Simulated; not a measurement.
Input file for the program:

Input:
```yaml
crystal:
  lattice:
    - [0.0, 2.926228, 2.926228]
    - [2.926228, 0.0, 2.926228]
    - [2.926228, 2.926228, 0.0]
  atoms:
    - { symbol: S, position: [0.75, 0.75, 0.75] }
    - { symbol: Cd, position: [0.0, 0.0, 0.0] }
kpoints:
  mp_grid: { grid: [7, 7, 7] }
basis: { xc_grid: 2 }
hamiltonian:
  xc: pbesol
  pseudopotentials: { kind: paw }
scf:
  occupations: { method: gaussian, width: 0.05 }
relax:
  f_tol: 0.02
  max_steps: 150
  cell: {}
output: { eigenvalues: true }
```

Output (shortened):

```
Pseudopotential: S, paw, valence charge 6
Pseudopotential: Cd, paw, valence charge 20
Functional definition: PBEsol
Crystal: 2 atoms, lattice volume = 50.113 Å³
Basis set: ecut = 420 eV, 941 PW (Γ), exchange–correlation on 60×60×60 points (8 copies of the dense FFT grid, shifted against one another)
Bands: 17, of which v1, the nominal top of the filled ones, is band 13 counted from 1 (12 counted from 0)
Symmetry: 24 space group operations
Space group: F-43m (ITA 216), of the structure as read, at distance tolerance 3.7e-5 Å
k-points: 20 of 343 (time reversal used)
SCF iter   1: F=—  HF=-9070.225892 eV  |F-HF|=—  |Δ(HF+E_count)|=         —  Δρ=5.25e-3  dr2=1.88e-2  ethr=1.77e-3  ⟨swp⟩=5.5  Hψ=1687  notcnv=0
preconditioner: auto → none
SCF iter   2: F=—  HF=-9070.220494 eV  |F-HF|=—  |Δ(HF+E_count)|=   5.40e-3  Δρ=1.09e-3  dr2=3.51e-4  ethr=7.24e-5  ⟨swp⟩=2.6  Hψ=760  notcnv=0
SCF iter   3: F=—  HF=-9070.220458 eV  |F-HF|=—  |Δ(HF+E_count)|=   3.67e-5  Δρ=4.95e-4  dr2=6.36e-5  ethr=1.35e-6  ⟨swp⟩=2.0  Hψ=514  notcnv=0
SCF iter   4: F=—  HF=-9070.220465 eV  |F-HF|=—  |Δ(HF+E_count)|=   7.79e-6  Δρ=2.37e-4  dr2=2.41e-5  ethr=2.45e-7  ⟨swp⟩=2.0  Hψ=500  notcnv=0
SCF iter   5: F=—  HF=-9070.220461 eV  |F-HF|=—  |Δ(HF+E_count)|=   4.34e-6  Δρ=1.98e-5  dr2=1.51e-7  ethr=9.25e-8  ⟨swp⟩=2.2  Hψ=531  notcnv=0
SCF iter   6: F=-9070.220461 eV  HF=-9070.220461 eV  |F-HF|=8.25e-9  |Δ(HF+E_count)|=   1.32e-7  Δρ=4.87e-6  dr2=7.19e-9  ethr=3.85e-10  ⟨swp⟩=5.0  Hψ=1482  notcnv=0
SCF 1 converged in 6 iterations: F = -9070.220461 eV  dr2 = 7.19e-9
relax step   1: F+E_penalty+E_count = -9070.22046127 eV  Δ(F+E_penalty+E_count) = +0.000e0 eV  max|allowed force component| = 1.480e-16 eV/Å  Δτ_max = 0.0000 Å  P = -0.857 GPa  Ω = 50.113 Å³  (6 SCF iters, dr2 threshold 1.00e-7 eV, accepted)
Crystal: 2 atoms, lattice volume = 49.406 Å³
iter 1 solved again at ethr=4.03e-7 eV; its pass at ethr=3.10e-3 eV (dr2=1.05e-4 eV) is discarded
SCF iter   1: F=—  HF=-9070.222536 eV  |F-HF|=—  |Δ(HF+E_count)|=         —  Δρ=4.21e-4  dr2=1.08e-4  ethr=4.03e-7  ⟨swp⟩=1.9  Hψ=2011  notcnv=0
preconditioner: auto → none
SCF iter   2: F=—  HF=-9070.222509 eV  |F-HF|=—  |Δ(HF+E_count)|=   2.72e-5  Δρ=1.43e-4  dr2=1.27e-5  ethr=4.03e-7  ⟨swp⟩=2.1  Hψ=520  notcnv=0
SCF iter   3: F=—  HF=-9070.222507 eV  |F-HF|=—  |Δ(HF+E_count)|=   1.59e-6  Δρ=8.44e-5  dr2=2.85e-6  ethr=4.88e-8  ⟨swp⟩=2.0  Hψ=471  notcnv=0
SCF iter   4: F=-9070.222507 eV  HF=-9070.222507 eV  |F-HF|=3.90e-8  |Δ(HF+E_count)|=   1.29e-7  Δρ=1.61e-5  dr2=9.56e-8  ethr=7.69e-10  ⟨swp⟩=3.1  Hψ=1409  notcnv=0
SCF 2 converged in 4 iterations: F = -9070.222507 eV  dr2 = 9.56e-8
relax step   2: F+E_penalty+E_count = -9070.22250722 eV  Δ(F+E_penalty+E_count) = -2.046e-3 eV  max|allowed force component| = 2.544e-17 eV/Å  Δτ_max = 0.0000 Å  P = -0.012 GPa  Ω = 49.406 Å³  energy of the carried Pulay correction = +9.941e-5 eV  (4 SCF …
Crystal: 2 atoms, lattice volume = 49.406 Å³
iter 1 solved again at ethr=1.18e-7 eV; its pass at ethr=3.10e-3 eV (dr2=3.08e-5 eV) is discarded
SCF iter   1: F=—  HF=-9070.222402 eV  |F-HF|=—  |Δ(HF+E_count)|=         —  Δρ=3.45e-5  dr2=2.01e-7  ethr=1.18e-7  ⟨swp⟩=3.0  Hψ=2589  notcnv=0
preconditioner: auto → none
SCF iter   2: F=—  HF=-9070.222399 eV  |F-HF|=—  |Δ(HF+E_count)|=   2.50e-6  Δρ=1.31e-5  dr2=4.71e-8  ethr=7.74e-10  ⟨swp⟩=2.0  Hψ=600  notcnv=0
SCF iter   3: F=—  HF=-9070.222399 eV  |F-HF|=—  |Δ(HF+E_count)|=   4.69e-9  Δρ=6.22e-6  dr2=6.13e-9  ethr=1.81e-10  ⟨swp⟩=2.0  Hψ=500  notcnv=0
SCF iter   4: F=—  HF=-9070.222399 eV  |F-HF|=—  |Δ(HF+E_count)|=   4.34e-9  Δρ=1.08e-6  dr2=7.64e-10  ethr=2.36e-11  ⟨swp⟩=2.0  Hψ=580  notcnv=0
SCF iter   5: F=—  HF=-9070.222399 eV  |F-HF|=—  |Δ(HF+E_count)|=  7.82e-11  Δρ=2.87e-7  dr2=3.71e-11  ethr=2.94e-12  ⟨swp⟩=2.0  Hψ=520  notcnv=0
SCF iter   6: F=-9070.222399 eV  HF=-9070.222399 eV  |F-HF|=0.00e0  |Δ(HF+E_count)|=  4.37e-11  Δρ=2.84e-8  dr2=3.61e-13  ethr=1.00e-12  ⟨swp⟩=5.0  Hψ=1380  notcnv=0
SCF 3 converged in 6 iterations: F = -9070.222399 eV  dr2 = 3.61e-13
relax step   3: F+E_penalty+E_count = -9070.22239941 eV  Δ(F+E_penalty+E_count) = +1.078e-4 eV  max|allowed force component| = 2.776e-17 eV/Å  Δτ_max = 0.0000 Å  P = -0.012 GPa  Ω = 49.406 Å³  stress off target by 1.18e-2 GPa  SCF on the basis re-selected at …
basis re-selected at this cell: Δ(F+E_penalty+E_count) = +1.078e-4 eV, ΔP = +0.001 GPa vs the last step
the relaxation is at rest under the 24 symmetry operations that the run kept from its start: a minimum is not shown …
SCF converged after 6 iterations
Free energy (F): -9070.222399 eV
Harris-Foulkes:  -9070.222399 eV  (|F-HF|=0.00e0)
Internal energy: -9070.222399 eV  (E = F + TS)
E sigma→0 (E₀):  -9070.222399 eV
Fermi energy:    7.371804 eV
--- Per-component energies (eV) ---
  E_band       = -507.719906
  E_kinetic    = 611.338263
  E_local      = -4006.507109  (includes V_loc(G=0)·N_el)
  E_nonlocal   = 65.412683
  E_hartree    = 1837.411743
  E_xc         = -271.271404
  E_vxc        = -308.004060  (∫ρ·V_xc dr)
  E_paw        = -4598.208931  (= ΣΔE_a)
  E_vpaw       = -544.783154  (= ΣTr[D̂ρ^β])
  E_aug_tail   = 0.000015  (compensation charges beyond the density's cutoff)
  E_ewald      = -2708.801567
  E_core_change = 0.403909  (= ΣΔE_core)
  E_smearing   =  0.000000  (= −TS)
  E_closure    =  0.000000  (closes the sum)
  Σ components = -9070.222399   (vs F -9070.222399, Δ=0.00e0)
  [band-id]    e_kinetic+e_local+e_nonlocal+2·e_hartree+e_vxc+e_vpaw+e_augmentation_tail = -507.719877   (vs E_band -507.719906, Δ=2.85e-5)
--- Forces (eV/Å), atoms counted from 1 ---
  atom   1  S      0.00000000     0.00000000     0.00000000
  atom   2  Cd     0.00000000     0.00000000     0.00000000
  max |Σ_I F_I| component: 2.31e-17 eV/Å
--- Stress (GPa, compression-positive) ---
       -0.011761       0.000000       0.000000
        0.000000      -0.011761       0.000000
        0.000000       0.000000      -0.011761
  P = ⅓ Tr σ = -0.0118 GPa (-0.118 kbar)
--- Band table (eV; the first three rows and the last of 20) ---
  k-point 0: bands = ["-94.3394", "-55.4416", "-55.4416", "-55.4416", "-5.5404", "-0.8760", "-0.8760", "-0.8760", "-0.3820", "-0.3820", "6.8649", "6.8649", "6.8649", "7.8760", "13.2831", "13.2831", "13.2831"]
  k-point 1: bands = ["-94.3393", "-55.4418", "-55.4417", "-55.4417", "-5.4572", "-0.8466", "-0.8466", "-0.8060", "-0.3832", "-0.3832", "5.5947", "6.7051", "6.7051", "8.8880", "12.9692", "13.5349", "13.5349"]
  k-point 2: bands = ["-94.3393", "-55.4420", "-55.4417", "-55.4417", "-5.2689", "-0.7895", "-0.7895", "-0.5432", "-0.3734", "-0.3734", "3.9046", "6.3748", "6.3748", "9.6458", "13.1655", "13.8277", "13.8277"]
  k-point 19: bands = ["-94.3393", "-55.4421", "-55.4421", "-55.4419", "-4.9711", "-0.6620", "-0.6098", "-0.4355", "-0.3647", "0.2328", "2.8755", "4.3220", "5.0424", "11.7038", "12.3560", "14.1209", "15.1729"]
--- Relaxed structure (2 steps of the walk, 2 accepted, 1 SCFs on fresh bases) ---
  F+E_penalty+E_count = -9070.22239941 eV   max|allowed force component| = 2.776e-17 eV/Å   (the final SCF, on the basis selected at the relaxed cell)
  cell:  # Å, volume = 49.4057 Å³
    - [0.0, 2.9123868117557548, 2.9123868117557548]
    - [2.9123868117557548, 0.0, 2.9123868117557548]
    - [2.9123868117557548, 2.9123868117557548, 0.0]
  atoms:
    - { symbol: S, position: [0.7499999999999999, 0.7499999999999999, 0.7499999999999999] }
    - { symbol: Cd, position: [0.0, 0.0, 0.0] }
```

Cost: roughly 9 core-seconds on shared cores.

Symmetry was held in the PBEsol relaxation. Spin–orbit coupling is left out wherever it is not named.

Potentials: the later of the program's two PAW sets.

The program is a plane-wave DFT code.
